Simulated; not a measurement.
ZnCdTeSe:
```
CELL_PARAMETERS angstrom
      2.10880     1.21752     7.01549
     -2.10880     1.21752     7.01549
      0.00000    -2.43504     7.01549
ATOMIC_POSITIONS crystal
  Zn 0.36970 0.36970 0.36970
  Cd 0.88248 0.88248 0.88248
  Te 0.49263 0.49263 0.49263
  Se 0.00521 0.00521 0.00521
```

Relaxed with LDA. Special points in fractions of this cell's reciprocal vectors: Γ (0.000, 0.000, 0.000); T (0.500, 0.500, 0.500); H2 (0.813, 0.187, 0.500); H0 (0.500, -0.187, 0.187); L (0.500, 0.000, 0.000); S0 (0.343, -0.343, 0.000); S2 (0.657, 0.000, 0.343); F (0.500, 0.000, 0.500).

Q: List the band energies nearest the Fermi level at these points for plane-wave PAW LDA.

A: In eV from the Fermi level; about four levels below and three above (degenerate sets whole), none deeper than 8.9 eV; points with the same levels are listed once.

```json
[
 {"k": "Γ", "below": "-0.87 -0.14 -0.03 -0.03", "above": "2.18 4.46 4.52 4.52"},
 {"k": "T", "below": "-1.74 -1.74 -0.20 -0.20", "above": "0.75 2.80 4.17"},
 {"k": "H2", "below": "-3.76 -3.07 -2.31 -2.03", "above": "2.56 2.94 4.06"},
 {"k": "L", "below": "-3.19 -2.87 -2.72 -1.39", "above": "2.07 3.22 3.85"},
 {"k": "S0", "below": "-3.84 -3.06 -2.38 -2.03", "above": "2.50 3.40 3.90"},
 {"k": "F", "below": "-2.92 -2.72 -1.49 -1.03", "above": "1.17 2.04 2.38"}
]
```

Space group R3m. The workflow started from a Materials Project entry (that database holds measured and hypothetical structures alike); the Crystallography Open Database copy checked does not list it. Whether it is the stable phase at ambient conditions was not checked. Symmetry was held in the LDA relaxation; of distortions, only those at the zone centre were tested. The Fermi level of a semimetal is unsure by some 0.05 eV on such meshes. Spin–orbit coupling is left out wherever it is not named.

Potentials: the later of the program's two PAW sets.
